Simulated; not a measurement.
YN (rock salt)

```yaml
crystal:
  lattice:
    - [0.00000, 4.89567, 4.89567]
    - [2.44784, 0.00000, 2.44784]
    - [2.44784, 2.44784, 0.00000]
  atoms:
    - { symbol: N, position: [0.00000, 0.00000, 0.00000] }
    - { symbol: N, position: [0.50000, 0.00000, 0.00000] }
    - { symbol: Y, position: [0.25000, 0.50000, 0.50000] }
    - { symbol: Y, position: [0.75000, 0.50000, 0.50000] }
```

Scan: atom 1 (N, nearest neighbour Y at 2.448 Å; its periodic images, 3.5 Å or more away, move with it) is displaced along Cartesian [111], direction (0.577, 0.577, 0.577) in Cartesian axes, by s. The other atoms stay.

Method: r2SCAN (plane waves to 500 eV, PAW, scalar-relativistic). k mesh 9×9×9 (Γ-centred), Fermi-Dirac smearing 0.05 eV. The energy includes the smearing's −TS. Stress and pressure are positive under compression. F∥ is the force on the atom along that direction. F⊥ is the part of the force across the line. YN is run without spin polarisation. YN was relaxed with its symmetry unable to fall. The zero of ΔE is the undisplaced structure.

```json
[
 {"s (Å)": "-0.490", "ΔE (meV/cell)": "643", "P (GPa)": "5.79", "F∥ (eV/Å)": "2.649", "|F⊥| (eV/Å)": "0.778"},
 {"s (Å)": "-0.392", "ΔE (meV/cell)": "409", "P (GPa)": "3.73", "F∥ (eV/Å)": "2.125", "|F⊥| (eV/Å)": "0.604"},
 {"s (Å)": "-0.294", "ΔE (meV/cell)": "227", "P (GPa)": "2.09", "F∥ (eV/Å)": "1.576", "|F⊥| (eV/Å)": "0.441"},
 {"s (Å)": "-0.196", "ΔE (meV/cell)": "100", "P (GPa)": "0.92", "F∥ (eV/Å)": "1.030", "|F⊥| (eV/Å)": "0.289"},
 {"s (Å)": "-0.098", "ΔE (meV/cell)": "25", "P (GPa)": "0.23", "F∥ (eV/Å)": "0.504", "|F⊥| (eV/Å)": "0.143"},
 {"s (Å)": "0.000", "ΔE (meV/cell)": "0", "P (GPa)": "0.01", "F∥ (eV/Å)": "0.000", "|F⊥| (eV/Å)": "0.000"},
 {"s (Å)": "0.098", "ΔE (meV/cell)": "25", "P (GPa)": "0.23", "F∥ (eV/Å)": "-0.504", "|F⊥| (eV/Å)": "0.143"},
 {"s (Å)": "0.196", "ΔE (meV/cell)": "100", "P (GPa)": "0.92", "F∥ (eV/Å)": "-1.030", "|F⊥| (eV/Å)": "0.289"},
 {"s (Å)": "0.294", "ΔE (meV/cell)": "227", "P (GPa)": "2.09", "F∥ (eV/Å)": "-1.576", "|F⊥| (eV/Å)": "0.441"},
 {"s (Å)": "0.392", "ΔE (meV/cell)": "409", "P (GPa)": "3.73", "F∥ (eV/Å)": "-2.125", "|F⊥| (eV/Å)": "0.604"},
 {"s (Å)": "0.490", "ΔE (meV/cell)": "643", "P (GPa)": "5.79", "F∥ (eV/Å)": "-2.649", "|F⊥| (eV/Å)": "0.778"}
]
```

What the scan shows:

```
Property                                                                                                                                          Value
--------------------------------------------------------  ---------------------------------------------------------------------------------------------
Energy at s = 0.490 Å                                                                                                                      643 meV/cell
Force along the line at s = -0.490 Å                                                                                                          2.65 eV/Å
Symmetry of the curve                                                                                                     even: the same for both signs
Shape of the curve                                                                       a single well with its minimum at or next to zero displacement
Force constant k = d²E/ds² at s = 0 (finite differences)                                                                                     5.11 eV/Å²
Harmonic estimate at the end of the scan                  ½ks² = 613 meV/cell against the computed 643 meV/cell, so the well is close to harmonic there
```

(For displaced atoms, the force is minus the slope of the energy, and its curvature is a force constant, which sets phonon frequencies.)
